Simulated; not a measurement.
InBi:
```
InBi
1.0
    2.23712     1.29160     3.65175
   -2.23712     1.29160     3.65175
    0.00000    -2.58320     3.65175
In Bi
1 1
Direct
  0.00000   0.00000   0.00000
  0.50000   0.50000   0.50000
```

Relaxed with PBE. Special points in fractions of this cell's reciprocal vectors: Γ (0.000, 0.000, 0.000); T (0.500, 0.500, 0.500); H2 (0.750, 0.250, 0.500); H0 (0.500, -0.250, 0.250); L (0.500, 0.000, 0.000); S0 (0.375, -0.375, 0.000); S2 (0.625, 0.000, 0.375); F (0.500, 0.000, 0.500).

Question: List the band energies nearest the Fermi level at these points for PBE in a plane-wave PAW code.

Answer: In eV from the Fermi level; about four levels below and three above (degenerate sets whole), none deeper than 8.9 eV; points with the same levels are listed once.

| k | below | above |
|---|---|---|
| Γ | -2.01 | 0.07 0.07 0.07 |
| T | -6.18 | 0.45 0.45 1.59 |
| H2 | -4.81 -3.23 -3.23 | 1.87 2.90 6.29 6.29 |
| L | -6.18 | 0.45 0.45 1.60 |
| S0 | -4.98 -3.64 -1.34 -0.56 | 5.11 5.72 6.05 |
| F | -4.10 -3.62 -1.93 -1.92 | 3.42 7.74 7.74 |

Space group Fm-3m (rock salt). A made-up cell: these elements were put on the sites of a structure type; neither database checked (COD, Materials Project) lists it. COD files the formula under space group No. 129, so this cell is another polymorph or a model. Its standing as an ambient phase is unchecked. The cell was relaxed with PBE under the symmetry of its start; whether a distortion lowers the energy is not shown. Point labels and valley counts follow the cell and symmetry of the run, lower than the named group. Scalar-relativistic: spin–orbit coupling is off unless named, which matters more the heavier the elements.

Potentials: the later of the program's two PAW sets.
